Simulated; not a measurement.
CrClO:
```
CELL_PARAMETERS angstrom
      3.19197     0.00000     0.00000
      0.00000     3.86067     0.00000
      0.00000     0.00000     8.02359
ATOMIC_POSITIONS crystal
  Cr 0.00000 0.00000 0.10478
  Cr 0.50000 0.50000 0.89522
  Cl 0.00000 0.50000 0.68429
  Cl 0.50000 0.00000 0.31571
  O  0.50000 0.00000 0.94865
  O  0.00000 0.50000 0.05135
```
The run started spin-polarised and ended ferromagnetic.

Relaxed with r²SCAN.

Question: Which orbitals make up the states near the band edges in plane-wave PAW r²SCAN?

Answer: Top 1 eV of the valence band: Cr 3d 63 %, Cl 3p 17 %, O 2p 16 %. Bottom 1 eV of the conduction band: Cr 3d 72 %, O 2p 11 %, Cl 3p 10 %. Projections are on Löwdin-orthogonalised atomic valence shells; empty p or d shells of many metals are not among them.

Question: Tabulate the density of states.

Answer: States/eV per cell of 6 atoms, in 0.25 eV bins, energy from the valence-band maximum.

```tsv
E (eV)	total	Cr 3d	Cl 3p	O 2p
-7.51	0.00	0.00	0.00	0.00
-7.26	0.61	0.15	0.02	0.40
-7.01	1.76	0.43	0.06	1.16
-6.76	2.01	0.44	0.07	1.37
-6.51	2.49	0.44	0.10	1.80
-6.26	3.48	0.72	0.23	2.35
-6.01	2.67	0.60	0.22	1.74
-5.76	4.31	0.95	0.48	2.69
-5.51	4.69	1.11	0.66	2.74
-5.26	6.67	1.41	1.80	3.24
-5.01	6.36	1.28	2.30	2.58
-4.76	5.23	1.02	1.91	2.14
-4.51	4.61	0.97	1.56	1.94
-4.26	3.69	0.72	1.47	1.40
-4.01	4.76	0.83	2.25	1.54
-3.76	5.49	0.84	3.07	1.39
-3.51	6.35	0.79	3.64	1.71
-3.26	6.36	0.66	3.36	2.18
-3.01	6.88	0.92	4.07	1.76
-2.76	8.49	1.21	5.77	1.38
-2.51	5.49	0.50	4.01	0.92
-2.26	3.29	0.19	2.60	0.47
-2.01	0.50	0.14	0.28	0.07
-1.76	0.43	0.35	0.03	0.05
-1.51	4.00	3.35	0.34	0.24
-1.26	5.79	4.56	0.61	0.50
-1.01	5.30	3.63	0.71	0.80
-0.76	5.52	3.47	1.02	0.83
-0.51	2.27	1.38	0.33	0.45
-0.26	0.41	0.24	0.09	0.07
-0.01	0.09	0.05	0.02	0.02
0.24	0.00	0.00	0.00	0.00
0.49	0.00	0.00	0.00	0.00
0.74	0.00	0.00	0.00	0.00
0.99	0.00	0.00	0.00	0.00
1.24	0.00	0.00	0.00	0.00
1.49	0.01	0.01	0.00	0.00
1.74	1.10	0.82	0.09	0.04
1.99	2.42	1.69	0.25	0.22
2.24	4.18	2.85	0.51	0.53
2.49	6.85	5.25	0.59	0.75
2.74	5.71	4.64	0.35	0.52
2.99	4.91	3.99	0.27	0.47
3.24	8.93	7.36	0.43	0.81
3.49	6.76	5.89	0.27	0.33
3.74	4.19	3.23	0.29	0.38
3.99	3.74	2.78	0.24	0.51
4.24	2.46	1.80	0.14	0.40
4.49	2.00	1.41	0.10	0.39
4.74	2.73	1.87	0.12	0.62
4.99	0.00	0.00	0.00	0.00
5.24	0.00	0.00	0.00	0.00
5.49	0.00	0.00	0.00	0.00
5.74	0.02	0.00	0.00	0.00
5.99	0.06	0.00	0.00	0.00
6.24	0.12	0.00	0.01	0.00
```

Space group Pmmn. The first step of the workflow began from a Materials Project structure, measured or hypothetical; the Crystallography Open Database copy checked does not list it. Its standing as an ambient phase is unchecked. The cell was relaxed with r²SCAN under the symmetry of its start; whether a distortion lowers the energy is not shown. The final state is ferromagnetic, chosen from 5 collinear starts compared on coarse meshes (ties went to the first, and starts can fall back to one state), not a proven ground state. Other orbital occupations within this spin state were not tried. No Hubbard U is applied. A crystal of weakly bound layers computed without a dispersion correction: the cell and the soft elastic constants depend strongly on that.

Potentials: the later of the program's two PAW sets.
